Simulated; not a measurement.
A run. Input:

Input:
```yaml
crystal:
  lattice:
    - [3.5999998036, 0.0, 0.0]
    - [-1.7999999018, 3.1176912835, 0.0]
    - [0.0, 0.0, 5.6916]
  atoms:
    - { symbol: Tb, position: [0.3333333333, 0.6666666667, 0.75], spin: 6.0 }
    - { symbol: Tb, position: [0.6666666667, 0.3333333333, 0.25], spin: 6.0 }
kpoints:
  mp_grid: { grid: [11, 11, 6] }
basis: { xc_grid: 2 }
hamiltonian:
  xc: pbesol
  pseudopotentials: { kind: paw }
magnetization: { spin_polarized: true }
scf:
  occupations: { method: gaussian, width: 0.1 }
relax:
  f_tol: 0.02
  max_steps: 150
  cell: {}
output: { eigenvalues: true, populations: true }
```

Output (shortened):

```
Tb: projections on atomic orbitals take those of the free atom [Kr 4d10] 4f9 5s2 5p6 5d0 6s2, of charge +0.00 (hamiltonian.pseudopotentials.projection_atoms) …
Pseudopotential: Tb, paw, valence charge 19
Functional definition: PBEsol
Crystal: 2 atoms, lattice volume = 63.881 Å³
Basis set: ecut = 420 eV, 1231 PW (Γ), exchange–correlation on 50×50×80 points (8 copies of the dense FFT grid, shifted against one another)
Bands: 30, of which v1, the nominal top of the filled ones, is band 19 counted from 1 (18 counted from 0)
Symmetry: 24 space group operations
Space group: P63/mmc (ITA 194), of the structure as read, at distance tolerance 4.0e-5 Å
k-points: 64 of 726
Starting moments: Σ|m| = 12 μB on 2 of 2 sites
Mixer restart at iter 1: flushing history
spin=Collinear: Kerker preconditioning applied to the charge; magnetization (m = ρ↑ − ρ↓) channel mixes plain (no charge-response kernel on spin).
SCF 1 converged in 12 iterations: F = -19674.196987 eV  dr2 = 1.97e-8
relax step   1: F+E_penalty+E_count = -19674.19698687 eV  Δ(F+E_penalty+E_count) = +0.000e0 eV  max|allowed force component| = 5.089e-17 eV/Å  Δτ_max = 0.0000 Å  P = -2.717 GPa  Ω = 63.881 Å³  (12 SCF iters, dr2 threshold 1.00e-7 eV, accepted)
Crystal: 2 atoms, lattice volume = 59.604 Å³
Basis set: ecut = 420 eV, 1141 PW (Γ), exchange–correlation on 50×50×80 points (8 copies of the dense FFT grid, shifted against one another)
Starting moments: Σ|m| = 12 μB on 2 of 2 sites; this step starts from the density that it was given
spin=Collinear: Kerker preconditioning applied to the charge; magnetization (m = ρ↑ − ρ↓) channel mixes plain (no charge-response kernel on spin).
SCF 2 converged in 10 iterations: F = -19674.249267 eV  dr2 = 1.60e-7
relax step   2: F+E_penalty+E_count = -19674.24926677 eV  Δ(F+E_penalty+E_count) = -5.228e-2 eV  max|allowed force component| = 3.701e-17 eV/Å  Δτ_max = 0.0000 Å  P = -0.967 GPa  Ω = 59.604 Å³  energy of the carried Pulay correction = +1.459e-3 eV  (10 SCF …
Crystal: 2 atoms, lattice volume = 57.463 Å³
Basis set: ecut = 420 eV, 1105 PW (Γ), exchange–correlation on 50×50×80 points (8 copies of the dense FFT grid, shifted against one another)
spin=Collinear: Kerker preconditioning applied to the charge; magnetization (m = ρ↑ − ρ↓) channel mixes plain (no charge-response kernel on spin).
SCF 3 converged in 10 iterations: F = -19674.256161 eV  dr2 = 6.44e-8
relax step   3: F+E_penalty+E_count = -19674.25616115 eV  Δ(F+E_penalty+E_count) = -6.894e-3 eV  max|allowed force component| = 1.619e-17 eV/Å  Δτ_max = 0.0000 Å  P = +0.133 GPa  Ω = 57.463 Å³  energy of the carried Pulay correction = +2.228e-3 eV  (10 SCF …
Crystal: 2 atoms, lattice volume = 57.693 Å³
spin=Collinear: Kerker preconditioning applied to the charge; magnetization (m = ρ↑ − ρ↓) channel mixes plain (no charge-response kernel on spin).
SCF 4 converged in 8 iterations: F = -19674.256202 eV  dr2 = 2.73e-8
relax step   4: F+E_penalty+E_count = -19674.25620235 eV  Δ(F+E_penalty+E_count) = -4.121e-5 eV  max|allowed force component| = 6.939e-18 eV/Å  Δτ_max = 0.0000 Å  P = -0.003 GPa  Ω = 57.693 Å³  energy of the carried Pulay correction = +2.144e-3 eV  (8 SCF …
Crystal: 2 atoms, lattice volume = 57.693 Å³
Basis set: ecut = 420 eV, 1105 PW (Γ), exchange–correlation on 48×48×80 points (8 copies of the dense FFT grid, shifted against one another)
spin=Collinear: Kerker preconditioning applied to the charge; magnetization (m = ρ↑ − ρ↓) channel mixes plain (no charge-response kernel on spin).
SCF 5 converged in 10 iterations: F = -19674.254371 eV  dr2 = 9.24e-13
relax step   5: F+E_penalty+E_count = -19674.25437064 eV  Δ(F+E_penalty+E_count) = +1.832e-3 eV  max|allowed force component| = 1.850e-17 eV/Å  Δτ_max = 0.0000 Å  P = -0.020 GPa  Ω = 57.693 Å³  stress off target by 3.21e-2 GPa  SCF on the basis re-selected at …
the relaxation's final electronic state is not compared with the one that a single-point calculation of its input finds at the relaxed geometry …
SCF converged after 10 iterations
Magnetization: 11.8936 μB (24.9468 up, 13.0532 down)
Absolute magnetization: 11.8960 μB (∫|ρ↑−ρ↓|, with the PAW one-centre terms)
Spin contamination: 0.1820 ħ² per cell (⟨S²⟩ above its minimum at these occupations)
Per-site moments (μB) at R_I (Å): [(5.911166042435857, 1.4108382789094003), (5.911166042435858, 1.4108382789094003)]
Free energy (F): -19674.254371 eV
Harris-Foulkes:  -19674.254371 eV  (|F-HF|=3.64e-12)
Internal energy: -19674.194020 eV  (E = F + TS)
E sigma→0 (E₀):  -19674.224195 eV
Entropy (-TS):   -0.060351 eV (-30.175 meV/atom)
Fermi energy:    13.742253 eV
--- Per-component energies (eV) ---
  E_band       = 17.229081
  E_kinetic    = 711.899696
  E_local      = -5404.137021  (includes V_loc(G=0)·N_el)
  E_nonlocal   = 1329.270281
  E_hartree    = 2177.980252
  E_xc         = -377.607939
  E_vxc        = -411.405136  (∫ρ·V_xc dr)
  E_paw        = -13218.017830  (= ΣΔE_a)
  E_vpaw       = -564.359148  (= ΣTr[D̂ρ^β])
  E_aug_tail   = -0.000009  (compensation charges beyond the density's cutoff)
  E_ewald      = -4895.057721
  E_core_change = 1.476272  (= ΣΔE_core)
  E_smearing   = -0.060351  (= −TS)
  E_closure    =  0.000000  (closes the sum)
  Σ components = -19674.254371   (vs F -19674.254371, Δ=0.00e0)
--- Forces (eV/Å), atoms counted from 1 ---
  atom   1  Tb     0.00000000     0.00000000     0.00000000
  atom   2  Tb     0.00000000     0.00000000     0.00000000
  max |Σ_I F_I| component: 0.00e0 eV/Å
--- Stress (GPa, compression-positive) ---
       -0.032124       0.000000       0.000000
        0.000000      -0.032124       0.000000
        0.000000       0.000000       0.004778
  P = ⅓ Tr σ = -0.0198 GPa (-0.198 kbar)
--- Band table (eV; the first three rows and the last of 128) ---
  k-point 0 ↑: bands = ["-32.3264", "-32.2232", "-9.4434", "-8.6167", "-8.6167", "-8.4753", "-8.4753", "-8.4221", "8.6613", "9.4886", "9.4886", "9.5140", "9.5140", "9.5449", "9.5449", "9.5519", "9.5583", "9.5645", "9.5645", "9.6640", "9.6785", "9.8387", …
  k-point 1 ↑: bands = ["-32.3196", "-32.2302", "-9.3805", "-8.6074", "-8.6074", "-8.4970", "-8.4849", "-8.4849", "8.8859", "9.4757", "9.4757", "9.5188", "9.5188", "9.5355", "9.5355", "9.5524", "9.5579", "9.5855", "9.5855", "9.6640", "9.6763", "9.8466", …
  k-point 2 ↑: bands = ["-32.3008", "-32.2492", "-9.2052", "-8.6962", "-8.5817", "-8.5817", "-8.5110", "-8.5110", "9.4667", "9.4667", "9.4896", "9.4896", "9.5009", "9.5535", "9.5567", "9.5671", "9.5671", "9.5985", "9.5985", "9.6656", "9.6713", "9.8694", …
  k-point 63 ↓: bands = ["-29.6433", "-29.6433", "-7.5086", "-7.5086", "-7.2024", "-7.2024", "-6.7268", "-6.7268", "13.0400", "13.0400", "13.5022", "13.5022", "13.7344", "13.7344", "13.8996", "13.8996", "14.0347", "14.0347", "14.0826", "14.0826", "14.1760", …
--- Relaxed structure (4 steps of the walk, 4 accepted, 1 SCFs on fresh bases) ---
  F+E_penalty+E_count = -19674.25437064 eV   max|allowed force component| = 1.850e-17 eV/Å   (the final SCF, on the basis selected at the relaxed cell)
  cell:  # Å, volume = 57.6926 Å³
    - [3.465140586306246, 0.0, 0.0]
    - [-1.732570293153123, 3.000899775425713, 0.0]
    - [0.0, 0.0, 5.548139907994184]
  atoms:
    - { symbol: Tb, position: [0.33333333333333326, 0.6666666666666665, 0.7499999999999999] }
    - { symbol: Tb, position: [0.6666666666666665, 0.33333333333333326, 0.24999999999999997] }
--- Löwdin populations: 2 sites ---
  site symbol       q [e]    m [muB]
     0     Tb     18.9656     5.9185
     1     Tb     18.9656     5.9185
  spilling = 0.001809 (of n_electrons = 38.000000)
```

Cost: roughly 90 core-seconds on shared cores.

Space group P6_3/mmc (hcp (Mg type)). The cell was relaxed with PBEsol under the symmetry of its start. The run starts ferromagnetic and stays so, which is not a proven ground state. Textbook magnetic order: helical, then ferromagnetic on cooling. The 4f shell is in the valence, and the state reached may lie above the lowest one. No Hubbard U is applied. Scalar-relativistic: spin–orbit coupling is off unless named, which matters more the heavier the elements.

Potentials: the later of the program's two PAW sets.

The program is a plane-wave DFT code.
